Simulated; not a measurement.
Monolayer Ta₂H₂NO₂ (M2XT2 MXene (fcc sites)-type, P-3m1 in the vacuum cell, 7 atoms) under equal strain ε along x and y, atoms relaxed, plane-wave PAW PBE. Strained cells keep size and symmetry, so buckling is not allowed; words on stability below refer to the unstrained layer.

```json
[
 {"ε (%)": "-4", "tension xx (N/m)": "-17.05"},
 {"ε (%)": "-2", "tension xx (N/m)": "?"},
 {"ε (%)": "0", "tension xx (N/m)": "0.01"},
 {"ε (%)": "2", "tension xx (N/m)": "5.83"},
 {"ε (%)": "4", "tension xx (N/m)": "9.41"}
]
```

**Question.** Fit the shown tensions and predict the withheld one.

**Answer.** A parabola gives σ = 0.08 + 331.3ε + (-2431)ε² N/m, whose slope estimates C11 + C12. At ε = -0.02 that is -7.52 N/m. The run itself gave -7.35 N/m.

The layer was typed in or built on a layer type; whether it exists free-standing was not checked. Symmetry was held in the PBE relaxation; whether a distortion lowers the energy is not shown. The workflow began spin-polarised and lost its moments. Scalar-relativistic: spin–orbit coupling is off unless named, which matters more the heavier the elements.

Potentials: the later of the program's two PAW sets.
